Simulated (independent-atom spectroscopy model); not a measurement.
Photon attenuation of LaMgAu

Material: LaMgAu, density 8.015 g/cm³ (from a cell in the Crystallography Open Database). Mixture-rule values, computed from tabulated elemental coefficients (Elam et al. 2002): photoabsorption, coherent and incoherent scattering.

| hν (keV) | μ/ρ (cm²/g) | half-value layer (mm) | photo (%) | coherent (%) | incoherent (%) |
| --- | --- | --- | --- | --- | --- |
| 5 | 474.4 | 0.00182 | 98.6 | 1.4 | 0.0 |
| 5.23 | 424.2 | 0.00204 | 98.5 | 1.5 | 0.0 |
| 7.82 | 266.9 | 0.00324 | 98.2 | 1.8 | 0.0 |
| 20 | 55.32 | 0.0156 | 96.6 | 3.2 | 0.1 |
| 80 | 2.819 | 0.307 | 88.1 | 8.1 | 3.8 |
| 100 | 3.726 | 0.232 | 92.9 | 4.2 | 2.8 |
| 122.1 | 2.245 | 0.385 | 90.4 | 4.9 | 4.6 |
| 140.5 | 1.580 | 0.547 | 88.1 | 5.5 | 6.4 |
| 300 | 0.2876 | 3.01 | 63.1 | 7.6 | 29.3 |
| 395 | 0.1792 | 4.82 | 49.9 | 7.2 | 42.8 |
